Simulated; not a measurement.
Computed properties of SrTiS2

SrTiS₂:
```yaml
crystal:
  lattice:
    - [3.67882, 0.00000, 0.00000]
    - [-1.83941, 3.18595, 0.00000]
    - [0.00000, 0.00000, 6.74876]
  atoms:
    - { symbol: S, position: [0.66667, 0.33333, 0.79416] }
    - { symbol: Ti, position: [0.00000, 0.00000, 0.00000] }
    - { symbol: S, position: [0.33333, 0.66667, 0.20584] }
    - { symbol: Sr, position: [0.00000, 0.00000, 0.50000] }
```

Space group P-3m1 (No. 164); conventional cell a = b = 3.679 Å, c = 6.749 Å, α = β = 90.00°, γ = 120.00°.

Method: plane-wave PAW PBE+D3(BJ). The cell and atoms are relaxed at this level. Other levels are named where they apply.

Cell and energy:

| Property | Value |
|---|---|
| Volume per atom | 19.77 Å³ |
| Density | 4.19 g/cm³ |
| Formation energy from the elements (no fitted shifts) | -1.57 eV/atom |

Electronic structure:

| Quantity | Value |
|---|---|
| Electronic character | metallic (no gap) |
| Density of states at the Fermi level | 0.69 states/eV per atom (mean over ±0.08 eV) |
| Gap with spin–orbit coupling | none (metallic) |

Mechanics:

| Quantity | Value |
|---|---|
| Bulk modulus (Birch–Murnaghan fit) | 81.6 GPa |
| Pressure derivative B′ | 3.9 |
| Elastic constants (relaxed ions, GPa) | C11 = 119, C12 = 49.0, C13 = 64.0, C14 = 11.1, C33 = 173, C44 = 70.6 |
| Mechanical stability | stable (all eigenvalues of C positive) |
| Hill bulk and shear moduli | 83.0 and 47.4 GPa |
| Young's modulus | 119 GPa |
| Poisson's ratio | 0.26 |
| Debye temperature from the elastic constants | 411 K |

Phonons:

| Item | Result |
|---|---|
| Highest zone-centre frequency | 319 cm⁻¹ |
| Zone-centre stability | no imaginary mode at Γ |

Charges:

| Quantity | Value |
|---|---|
| Bader charges | S -1.38, Ti +1.47, Sr +1.28 e |

The cell is a constructed one: a structure type filled with these elements; neither database checked (COD, Materials Project) lists it. Whether it is the stable phase at ambient conditions was not checked. Symmetry was held in the PBE+D3(BJ) relaxation. The run is not spin-polarised. As this level gives no gap, shear constants depend on the k-mesh and smearing (Fermi–Dirac, 0.1 eV here). As this level gives no gap, phonon frequencies hold no LO–TO term and depend on the k-mesh and smearing (Fermi–Dirac, 0.1 eV here). On the denser mesh and wider smearing of the elastic run this cell carries a stress of 0.4 GPa. The references are the lowest solids computed at this level, not always the standard phases. Scalar-relativistic: spin–orbit coupling is off unless named, which matters more the heavier the elements.

Potentials: the later of the program's two PAW sets.
